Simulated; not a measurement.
# Stress against strain in HgPt

```
CELL_PARAMETERS angstrom
2.97100 0.00000 0.00000
0.00000 2.97100 0.00000
0.00000 0.00000 3.82500
ATOMIC_POSITIONS crystal
Hg 0.00000 0.00000 0.00000
Pt 0.50000 0.50000 0.50000
```

Atom numbers follow the list: Hg1, Pt2.

The cell is COD entry 1523215, as deposited and not checked against the literature; nothing was relaxed.

No spin–orbit coupling, which matters for the heavy atoms here.

The calculation used an electronic-structure code, DFT, LDA, all-electron LAPW, scalar-relativistic.

Numerical set-up: a Γ-centred 12×12×10 k mesh, Fermi–Dirac smearing of 0.03 eV, basis error target 0.5 meV/atom, no spin polarisation.

The strain is applied along the Cartesian axes of the cell as listed (the other components stay zero). Fractional coordinates are held (clamped ions).

σ is the change of stress from the unstrained cell, whose pressure is -1.65 GPa (positive in compression); in σ tension is positive, so slopes are stress–strain coefficients at that pressure. In a metal the k mesh adds noise.

Only quantities that a quadratic follows smoothly over the whole series are listed; rougher ones are left out.

```csv
εzz,σzz (GPa),σxx (GPa)
-0.0200,-4.77,-3.72
-0.0100,-2.25,-1.82
0.0000,0.00,0.00
0.0200,4.20,3.18
```

**Question.** Fit the series and read off the stiffness at zero strain.

**Answer.** Least-squares fits y = p0 + p1 x + p2 x² to the rows give σzz (GPa): p1 = 224, p2 = -770; σxx (GPa): p1 = 173, p2 = -650. So C33 = 224 GPa and C13 = 173 GPa, for these axes.

**Question.** One run, at εzz = 0.0100, is withheld. Predict its row.

**Answer.** The fits give 2.19, 1.65; the run gave 2.13, 1.68.

Time and hardware: 5 timed runs behind this (inputs of 2 atoms) took 63 to 93 s of wall time each (median 79 s), on one thread of Intel Xeon Platinum 8488C (Sapphire Rapids). Launch command: `dft run input.yaml --threads 1 --pin off --max-ram 3072MiB --backend cpu --events-out ev --progress --plain --runs-dir out`. The hosts were shared with other jobs. The program was a development build.
